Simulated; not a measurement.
**How far is this Si2Ni from the hull?**

Level of theory: DFT PBE, scalar-relativistic, plane waves, PAW. All cells share a 420 eV cutoff and Γ-centred k meshes spaced at most about 0.3 Å⁻¹ (about 0.25 or finer for metals, 2π included). No spin polarisation.

The zero of energy is the elements' standard structures at the same level; no fitted shifts are applied.

All energies are static (0 K, no zero-point motion).

The competitors are the elements and 6 reference phases of this chemical system (from databases or known types: Si2Ni, Si2Ni3, Si3Ni, SiNi, SiNi2, SiNi3), relaxed at the same level; some compounds that the Crystallography Open Database lists (Si12Ni31) aren't among them, so the margin is a lower bound.

The candidate was reached from: random cell.

```cif
data_structure
_symmetry_space_group_name_H-M 'P 1'
_symmetry_Int_Tables_number 1
_cell_length_a 3.5805
_cell_length_b 3.5805
_cell_length_c 3.2472
_cell_angle_alpha 90.000
_cell_angle_beta 90.000
_cell_angle_gamma 90.000
_cell_volume 41.63
loop_
_atom_site_label
_atom_site_type_symbol
_atom_site_fract_x
_atom_site_fract_y
_atom_site_fract_z
_atom_site_occupancy
Si1 Si 0.00000 0.50000 0.50000 1
Si2 Si 0.50000 0.00000 0.50000 1
Ni1 Ni 0.00000 0.00000 0.00000 1
```

Problem. Is it stable, and against what?

Solution. Not the lowest form: another structure of the same formula lies lower. Its formation energy is -0.018 eV/atom. The lowest competing phase at this composition is this:

```csv
phase,space group,source,share of atoms,ΔE_f (eV/atom)
Si2Ni,Fm-3m (No. 225),Materials Project,1.0000,-0.355
```

The candidate lies 0.34 eV/atom above this phase. Its margin to the true hull is at least that. The candidate matches no cell in the subsets of the Crystallography Open Database and the Materials Project at hand. The margin is far too high for a likely synthesis. It holds Si–Si nets (shortest 2.53 Å).
